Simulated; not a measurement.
A starting guess for C2PtS2:

```yaml
crystal:
  lattice:
    - [6.84988, 4.37655, 0.00000]
    - [-6.84988, 4.37655, 0.00000]
    - [-0.23168, 0.00000, 3.69620]
  atoms:
    - { symbol: C, position: [0.90700, 0.81399, 0.09300] }
    - { symbol: C, position: [0.18601, 0.09300, 0.09300] }
    - { symbol: C, position: [0.90700, 0.09300, 0.81399] }
    - { symbol: C, position: [0.09300, 0.18601, 0.90700] }
    - { symbol: C, position: [0.81399, 0.90700, 0.90700] }
    - { symbol: C, position: [0.09300, 0.90700, 0.18601] }
    - { symbol: S, position: [0.79223, 0.58445, 0.20777] }
    - { symbol: S, position: [0.41554, 0.20777, 0.20777] }
    - { symbol: S, position: [0.79223, 0.20777, 0.58445] }
    - { symbol: S, position: [0.20777, 0.41554, 0.79223] }
    - { symbol: S, position: [0.58445, 0.79223, 0.79223] }
    - { symbol: S, position: [0.20777, 0.79223, 0.41554] }
    - { symbol: Pt, position: [0.50000, 0.50000, 0.00000] }
    - { symbol: Pt, position: [0.50000, 0.00000, 0.50000] }
    - { symbol: Pt, position: [0.00000, 0.50000, 0.50000] }
```

What pressure and largest force component does plane-wave PAW PBE+D3(BJ) find here?

2.9 GPa and 0.50 eV/Å.

Cell and atoms are relaxed under the start's symmetry. What changes?

The volume grows by 6.8 % and the energy changes by -91 meV/atom; space group C2/m. Structure at the end of this first relaxation, on a 5×5×9 k-mesh:
```yaml
crystal:
  lattice:
    - [7.67341, 4.33446, -0.84175]
    - [-7.67341, 4.33446, 0.84175]
    - [-0.71374, 0.00000, 3.63637]
  atoms:
    - { symbol: C, position: [0.90660, 0.81413, 0.10208] }
    - { symbol: C, position: [0.18587, 0.09340, 0.10208] }
    - { symbol: C, position: [0.90588, 0.09412, 0.82832] }
    - { symbol: C, position: [0.09340, 0.18587, 0.89792] }
    - { symbol: C, position: [0.81413, 0.90660, 0.89792] }
    - { symbol: C, position: [0.09412, 0.90588, 0.17168] }
    - { symbol: S, position: [0.78929, 0.59636, 0.32919] }
    - { symbol: S, position: [0.40364, 0.21071, 0.32919] }
    - { symbol: S, position: [0.78799, 0.21201, 0.72013] }
    - { symbol: S, position: [0.21071, 0.40364, 0.67081] }
    - { symbol: S, position: [0.59636, 0.78929, 0.67081] }
    - { symbol: S, position: [0.21201, 0.78799, 0.27987] }
    - { symbol: Pt, position: [0.50000, 0.50000, 0.00000] }
    - { symbol: Pt, position: [0.50000, 0.00000, 0.50000] }
    - { symbol: Pt, position: [0.00000, 0.50000, 0.50000] }
```

A made-up cell: sheets of the framework Pt3(C6S6) were stacked at an incline, shifted by 1.6 Å a layer; neither database checked (COD, Materials Project) lists it. Whether it is the stable phase at ambient conditions was not checked. Symmetry was held in the PBE+D3(BJ) relaxation; its stability against distortions is not shown here. The run is not spin-polarised. Spin–orbit coupling is left out wherever it is not named.

Potentials: the later of the program's two PAW sets.
